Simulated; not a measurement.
Input file for the program:

Input:
```yaml
crystal:
  lattice:
    - [5.0457518163, 0.0, 0.0]
    - [0.0, 8.9143383436, 0.0]
    - [0.0, 0.0, 5.3084485846]
  atoms:
    - { symbol: V, position: [0.1440271007, 0.3720700473, 0.3955251627], spin: 1.11 }
    - { symbol: V, position: [0.8559728993, 0.6279299527, 0.6044748373], spin: 1.11 }
    - { symbol: V, position: [0.3559728993, 0.6279299527, 0.8955251627], spin: 1.11 }
    - { symbol: V, position: [0.6440271007, 0.3720700473, 0.1044748373], spin: 1.11 }
    - { symbol: V, position: [0.6440271007, 0.1279299527, 0.6044748373], spin: 1.11 }
    - { symbol: V, position: [0.3559728993, 0.8720700473, 0.3955251627], spin: 1.11 }
    - { symbol: V, position: [0.8559728993, 0.8720700473, 0.1044748373], spin: 1.11 }
    - { symbol: V, position: [0.1440271007, 0.1279299527, 0.8955251627], spin: 1.11 }
    - { symbol: O, position: [0.4609185839, 0.2701148937, 0.3946595493], spin: -0.06 }
    - { symbol: O, position: [0.5390814161, 0.7298851063, 0.6053404507], spin: -0.06 }
    - { symbol: O, position: [0.0390814161, 0.7298851063, 0.8946595493], spin: -0.06 }
    - { symbol: O, position: [0.9609185839, 0.2701148937, 0.1053404507], spin: -0.06 }
    - { symbol: O, position: [0.9609185839, 0.2298851063, 0.6053404507], spin: -0.06 }
    - { symbol: O, position: [0.0390814161, 0.7701148937, 0.3946595493], spin: -0.06 }
    - { symbol: O, position: [0.5390814161, 0.7701148937, 0.1053404507], spin: -0.06 }
    - { symbol: O, position: [0.4609185839, 0.2298851063, 0.8946595493], spin: -0.06 }
    - { symbol: O, position: [0.813244105, 0.0070494109, 0.8511458814], spin: -0.06 }
    - { symbol: O, position: [0.186755895, 0.9929505891, 0.1488541186], spin: -0.06 }
    - { symbol: O, position: [0.686755895, 0.9929505891, 0.3511458814], spin: -0.06 }
    - { symbol: O, position: [0.313244105, 0.0070494109, 0.6488541186], spin: -0.06 }
    - { symbol: O, position: [0.313244105, 0.4929505891, 0.1488541186], spin: -0.06 }
    - { symbol: O, position: [0.686755895, 0.5070494109, 0.8511458814], spin: -0.06 }
    - { symbol: O, position: [0.186755895, 0.5070494109, 0.6488541186], spin: -0.06 }
    - { symbol: O, position: [0.813244105, 0.4929505891, 0.3511458814], spin: -0.06 }
kpoints:
  mp_grid: { grid: [8, 5, 8] }
  band_path:
    path:
      - [[0.0, 0.0, 0.0], [0.5, 0.0, 0.0], [0.5, 0.5, 0.0], [0.0, 0.5, 0.0], [0.0, 0.0, 0.0], [0.0, 0.0, 0.5], [0.5, 0.0, 0.5], [0.5, 0.5, 0.5], [0.0, 0.5, 0.5], [0.0, 0.0, 0.5]]  # Γ-X-S-Y-Γ-Z-U-R-T-Z
      - [[0.5, 0.0, 0.0], [0.5, 0.0, 0.5]]  # X-U
      - [[0.0, 0.5, 0.0], [0.0, 0.5, 0.5]]  # Y-T
      - [[0.5, 0.5, 0.0], [0.5, 0.5, 0.5]]  # S-R
    npoints: 5
basis: { xc_grid: 2 }
hamiltonian:
  xc: pbesol
  pseudopotentials: { kind: paw }
magnetization: { spin_polarized: true }
scf:
  n_extra_bands: 45
  convergence: { dr2_threshold: 0.0000000001 }
  occupations: { method: gaussian, width: 0.05 }
checkpoint: { write: metal.run }
output:
  forces: true
  stress: true
  eigenvalues: true
  cutoff_correction: 700 eV
  dos:
    e_range: [-15.0, 12.0]
    de: 0.05
    nscf_kmesh: { grid: [12, 7, 12] }
    projected: { site_lists: { cell: [O, V] } }
```

Output (shortened):

```
Pseudopotential: V, paw, valence charge 13
Pseudopotential: O, paw, valence charge 6
Functional definition: PBEsol
Crystal: 24 atoms, lattice volume = 238.772 Å³
Basis set: ecut = 420 eV, 4665 PW (Γ), exchange–correlation on 72×120×72 points (8 copies of the dense FFT grid, shifted against one another)
Bands: 145, of which v1, the nominal top of the filled ones, is band 100 counted from 1 (99 counted from 0)
Symmetry: 8 space group operations
Space group: Pbca (ITA 61), of the structure as read, at distance tolerance 6.2e-5 Å
k-points: 75 of 320
Starting moments: Σ|m| = 9.84 μB on 24 of 24 sites
SCF iter   1: F=—  HF=-32036.747002 eV  |F-HF|=—  |Δ(HF+E_count)|=         —  Δρ=4.45e-2 (↑4.45e-2 ↓3.29e-2)  dr2=1.34e1  dr2_m=3.50e-1  M=7.885 μB ∫|m|=9.708 μB  β_m=0.30  ethr=3.10e-3  ⟨swp⟩=5.1  Hψ=65910  notcnv=0  defer=1577
Mixer restart at iter 1: flushing history
preconditioner: auto → Kerker (q_TF=auto, 2.649 Å⁻¹)
spin=Collinear: Kerker preconditioning applied to the charge; magnetization (m = ρ↑ − ρ↓) channel mixes plain (no charge-response kernel on spin).
SCF iter   2: F=—  HF=-32051.653545 eV  |F-HF|=—  |Δ(HF+E_count)|=    1.49e1  Δρ=2.57e-2 (↑2.57e-2 ↓2.08e-2)  dr2=5.51e0  dr2_m=1.60e-1  M=7.914 μB ∫|m|=9.636 μB  β_m=0.50  ethr=3.10e-3  ⟨swp⟩=2.0  Hψ=26834  notcnv=0  defer=5258
SCF iter   3: F=—  HF=-32070.012921 eV  |F-HF|=—  |Δ(HF+E_count)|=    1.84e1  Δρ=1.20e-2 (↑1.15e-2 ↓1.20e-2)  dr2=1.50e0  dr2_m=1.55e-2  M=7.987 μB ∫|m|=9.616 μB  β_m=0.75  ethr=2.76e-3  ⟨swp⟩=2.0  Hψ=23971  notcnv=0  defer=5262
SCF iter   4: F=—  HF=-32072.779621 eV  |F-HF|=—  |Δ(HF+E_count)|=    2.77e0  Δρ=4.71e-3 (↑4.71e-3 ↓4.55e-3)  dr2=2.14e-1  dr2_m=2.82e-4  M=8.000 μB ∫|m|=9.637 μB  β_m=0.87  ethr=7.50e-4  ⟨swp⟩=2.0  Hψ=35488  notcnv=0  defer=5222
SCF iter   5: F=—  HF=-32072.794522 eV  |F-HF|=—  |Δ(HF+E_count)|=   1.49e-2  Δρ=2.99e-3 (↑2.99e-3 ↓1.77e-3)  dr2=5.63e-2  dr2_m=9.87e-4  M=8.000 μB ∫|m|=9.720 μB  β_m=0.86  ethr=1.07e-4  ⟨swp⟩=2.0  Hψ=37594  notcnv=0  defer=5218
SCF iter   6: F=—  HF=-32072.796516 eV  |F-HF|=—  |Δ(HF+E_count)|=   1.99e-3  Δρ=1.48e-3 (↑1.48e-3 ↓1.31e-3)  dr2=2.04e-2  dr2_m=2.81e-5  M=8.000 μB ∫|m|=9.705 μB  β_m=0.93  ethr=2.82e-5  ⟨swp⟩=2.5  Hψ=31942  notcnv=0  defer=5216
SCF iter   7: F=—  HF=-32072.800746 eV  |F-HF|=—  |Δ(HF+E_count)|=   4.23e-3  Δρ=2.44e-4 (↑2.44e-4 ↓2.27e-4)  dr2=4.61e-4  dr2_m=3.37e-5  M=8.000 μB ∫|m|=9.684 μB  β_m=0.96  ethr=1.02e-5  ⟨swp⟩=2.0  Hψ=31084  notcnv=0  defer=5216
SCF iter   8: F=—  HF=-32072.800974 eV  |F-HF|=—  |Δ(HF+E_count)|=   2.28e-4  Δρ=1.08e-4 (↑1.08e-4 ↓9.65e-5)  dr2=9.74e-5  dr2_m=3.08e-7  M=8.000 μB ∫|m|=9.677 μB  β_m=0.98  ethr=2.30e-7  ⟨swp⟩=2.0  Hψ=31833  notcnv=0  defer=5216
SCF iter  15: F=-32072.801094 eV  HF=-32072.801094 eV  |F-HF|=0.00e0  |Δ(HF+E_count)|=  2.55e-11  Δρ=3.27e-8 (↑3.27e-8 ↓2.91e-8)  dr2=9.81e-12  dr2_m=1.98e-14  M=8.000 μB ∫|m|=9.677 μB  ethr=1.00e-12  ⟨swp⟩=10.3  Hψ=95223  notcnv=0
SCF 1 converged in 15 iterations: F = -32072.801094 eV  dr2 = 9.81e-12
NSCF: frozen V_eff on 64 k-points
NSCF: frozen V_eff on 196 k-points
SCF converged after 15 iterations
Magnetization: 8.0000 μB (104.0000 up, 96.0000 down)
Absolute magnetization: 9.6772 μB (∫|ρ↑−ρ↓|, with the PAW one-centre terms)
Spin contamination: 0.1300 ħ² per cell (⟨S²⟩ above its minimum at these occupations)
Per-site moments (μB) at R_I (Å): [(0.7930524404970708, 0.7496545885447248), (0.7930524404970705, 0.7496545885447242), (0.7930524404970714, 0.7496545885447243), (0.7930524404970717, 0.7496545885447248), (0.7930524404970712, 0.7496545885447249), …
Free energy (F): -32072.801094 eV
Harris-Foulkes:  -32072.801094 eV  (|F-HF|=0.00e0)
Internal energy: -32072.788328 eV  (E = F + TS)
E sigma→0 (E₀):  -32072.794711 eV
Entropy (-TS):   -0.012766 eV (-0.532 meV/atom)
Estimated correction to a cutoff of 700 eV: -0.117704 eV
Fermi energy:    10.948430 eV
--- Per-component energies (eV) ---
  E_band       = -1823.150926
  E_kinetic    = 5478.344000
  E_local      = -14779.198084  (includes V_loc(G=0)·N_el)
  E_nonlocal   = 390.043227
  E_hartree    = 6005.392786
  E_xc         = -2198.014688
  E_vxc        = -2810.402820  (∫ρ·V_xc dr)
  E_paw        = -11107.397515  (= ΣΔE_a)
  E_vpaw       = -2112.763487  (= ΣTr[D̂ρ^β])
  E_aug_tail   = 0.040790  (compensation charges beyond the density's cutoff)
  E_ewald      = -15863.760883
  E_core_change = 1.762039  (= ΣΔE_core)
  E_smearing   = -0.012766  (= −TS)
  E_closure    = 0.000000  (closes the sum)
  Σ components = -32072.801094   (vs F -32072.801094, Δ=0.00e0)
  [band-id]    e_kinetic+e_local+e_nonlocal+2·e_hartree+e_vxc+e_vpaw+e_augmentation_tail = -1823.150801   (vs E_band -1823.150926, Δ=1.25e-4)
--- Forces (eV/Å), atoms counted from 1 ---
  atom   1  V     -0.00056985    -0.00097187     0.00095841
  atom   2  V      0.00056985     0.00097187    -0.00095841
  atom   3  V      0.00056985     0.00097187     0.00095841
  atom   4  V     -0.00056985    -0.00097187    -0.00095841
  atom   5  V     -0.00056985     0.00097187    -0.00095841
  atom   6  V      0.00056985    -0.00097187     0.00095841
  atom   7  V      0.00056985    -0.00097187    -0.00095841
  atom   8  V     -0.00056985     0.00097187     0.00095841
  atom   9  O      0.00069873     0.00004459     0.00045485
  atom  10  O     -0.00069873    -0.00004459    -0.00045485
  atom  11  O     -0.00069873    -0.00004459     0.00045485
  atom  12  O      0.00069873     0.00004459    -0.00045485
  atom  13  O      0.00069873    -0.00004459    -0.00045485
  atom  14  O     -0.00069873     0.00004459     0.00045485
  atom  15  O     -0.00069873     0.00004459    -0.00045485
  atom  16  O      0.00069873    -0.00004459     0.00045485
  atom  17  O      0.00032815     0.00032735    -0.00075973
  atom  18  O     -0.00032815    -0.00032735     0.00075973
  atom  19  O     -0.00032815    -0.00032735    -0.00075973
  atom  20  O      0.00032815     0.00032735     0.00075973
  atom  21  O      0.00032815    -0.00032735     0.00075973
  atom  22  O     -0.00032815     0.00032735    -0.00075973
  atom  23  O     -0.00032815     0.00032735     0.00075973
  atom  24  O      0.00032815    -0.00032735    -0.00075973
  max |Σ_I F_I| component: 1.41e-18 eV/Å
--- Stress (GPa, compression-positive) ---
       -0.003999       0.000000       0.000000
        0.000000      -0.002738       0.000000
        0.000000       0.000000      -0.000053
  P = ⅓ Tr σ = -0.0023 GPa (-0.023 kbar)
--- Band table (eV; the first three rows and the last of 150) ---
  k-point 0 ↑: bands = ["-54.9023", "-54.8966", "-54.8880", "-54.8823", "-54.8765", "-54.8760", "-54.8647", "-54.8642", "-29.0340", "-29.0114", "-28.9960", "-28.9926", "-28.9736", "-28.9322", "-28.9160", "-28.8816", "-28.8755", "-28.8661", "-28.8384", …
  k-point 1 ↑: bands = ["-54.9018", "-54.8964", "-54.8886", "-54.8841", "-54.8757", "-54.8746", "-54.8649", "-54.8645", "-29.0331", "-29.0114", "-28.9991", "-28.9960", "-28.9673", "-28.9291", "-28.9130", "-28.8833", "-28.8793", "-28.8679", "-28.8486", …
  k-point 2 ↑: bands = ["-54.9003", "-54.8958", "-54.8901", "-54.8875", "-54.8738", "-54.8721", "-54.8656", "-54.8655", "-29.0305", "-29.0114", "-29.0038", "-29.0037", "-28.9532", "-28.9224", "-28.9059", "-28.8917", "-28.8808", "-28.8730", "-28.8609", …
  k-point 74 ↓: bands = ["-53.7984", "-53.7984", "-53.7984", "-53.7984", "-53.7847", "-53.7847", "-53.7847", "-53.7847", "-28.0325", "-28.0325", "-28.0325", "-28.0325", "-27.9109", "-27.9109", "-27.9109", "-27.9109", "-27.7823", "-27.7823", "-27.7823", …
```

Cost: very roughly 22 core-minutes on shared cores.

The start of the workflow was typed in or built on a structure type; the Crystallography Open Database copy checked does not list it. COD files the formula under space group No. 10, 12, 14, 136, so this cell is another polymorph or a model. Whether it is the stable phase at ambient conditions was not checked. Symmetry was held in the PBEsol relaxation; its stability against distortions is not shown here. Magnetic state: ferromagnetic, chosen from 2 collinear starts compared on coarse meshes (ties went to the first, and starts can fall back to one state), not a proven ground state. No Hubbard U is applied. The compound may be a true metal, but semilocal functionals without U, or a wrong spin order, can also close a gap. Point labels follow the cell of the run.

Potentials: the later of the program's two PAW sets.

The program is a plane-wave DFT code.
